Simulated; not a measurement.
SrS:
```
SrS
1.0
    0.00000     3.01776     3.01776
    3.01776     0.00000     3.01776
    3.01776     3.01776     0.00000
Sr S
1 1
Direct
  0.00000   0.00000   0.00000
  0.50000   0.50000   0.50000
```

Relaxed with HSE06. Special points in fractions of this cell's reciprocal vectors: Γ (0.000, 0.000, 0.000); X (0.500, 0.000, 0.500); U (0.625, 0.250, 0.625); K (0.375, 0.375, 0.750); L (0.500, 0.500, 0.500); W (0.500, 0.250, 0.750).

Q: List the band energies nearest the valence-band maximum at these points for the unnamed program at the HSE06 level (PAW).

A: In eV from the valence-band maximum; about four levels below and three above (degenerate sets whole), none deeper than 8.9 eV; points with the same levels are listed once.

```csv
k,below,above
Γ,0.00 0.00 0.00,4.66 5.57 5.57 5.57
X,-1.57 -0.52 -0.52,3.46 7.29 7.74
U,-1.49 -1.42 -0.84,4.81 7.96 8.38
L,-2.69 -1.12 -1.12,6.33 7.71 8.45 8.45
W,-1.39 -1.23 -1.23,6.03 6.03 7.88
```

Space group Fm-3m (rock salt). The cell was relaxed with HSE06 under the symmetry of its start. The hybrid was solved on a coarse mesh, the path and, where they were found, the r²SCAN edge points; its band edges are the extreme levels among these. Scalar-relativistic: spin–orbit coupling is off unless named, which matters more the heavier the elements.

Potentials: the later of the program's two PAW sets.
